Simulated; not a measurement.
Relaxed-ion elastic tensor of ZrC in space group Pm-3m (No. 221; Zr on 3c, C on 3d) in GPa (Voigt order), r²SCAN in a plane-wave PAW code; density 5.22 g/cm³, 16.42 Å³ per atom.

```
 297  73.1  73.1   0.0   0.0   0.0
73.1   297  73.1   0.0   0.0   0.0
73.1  73.1   297   0.0   0.0   0.0
 0.0   0.0   0.0  26.9   0.0   0.0
 0.0   0.0   0.0   0.0  26.9   0.0
 0.0   0.0   0.0   0.0   0.0  26.9
```

Is the crystal mechanically stable?

Yes: the smallest eigenvalue of C is 26.9 GPa.

Work out the Voigt, Reuss and Hill averages.

K_V = 148, K_R = 148, K_H = 148; G_V = 60.9, G_R = 38.6, G_H = 49.8 GPa.

Give Young's modulus, Poisson's ratio, Pugh's ratio and the universal anisotropy index.

E = 9KG/(3K + G) = 134 GPa; ν = 0.35; K/G = 2.97 (ductile by the Pugh limit of 1.75); A_U = 5G_V/G_R + K_V/K_R − 6 = 2.89.

Estimate the sound speeds and the Debye temperature.

v_l = √((K + 4G/3)/ρ) = 6410 m/s, v_t = √(G/ρ) = 3090 m/s, mean 3470 m/s; Θ = (h/k)(3n/4πV)^(1/3) v_m = 407 K.

Give the Zener ratio and Young's modulus along [100], [110] and [111].

A = 2C44/(C11 − C12) = 0.24; 1/E = S11 − 2(S11 − S12 − S44/2)Γ with Γ = 0, 1/4, 1/3 gives 268, 92.7, 76.1 GPa.

Solve the Christoffel equation for the three sound speeds along [100], [110], [111].

Eigenvalues of C_ijkl n_j n_l equal ρv². In km/s, slowest first: [100] 2.27, 2.27, 7.55; [110] 2.27, 4.63, 6.37; [111] 4.00, 4.00, 5.93.

The start of the workflow was typed in or built on a structure type; neither database checked (COD, Materials Project) lists it. It is not the phase usual at ambient conditions (space group No. 225). The r²SCAN relaxation kept the symmetry of its start; whether a distortion lowers the energy is not shown. No spin polarisation was allowed. The volume moved by 17 % from the start of the relaxation. Its formation energy is positive at this level, so the cell may be metastable or incomplete. As this level gives no gap, shear constants depend on the k-mesh and smearing (Fermi–Dirac, 0.1 eV here).

Potentials: the earlier of the program's two PAW sets. The files were generated under PBE; for other functionals the program regenerates the frozen cores, and for LDA and PBEsol the local potential too.
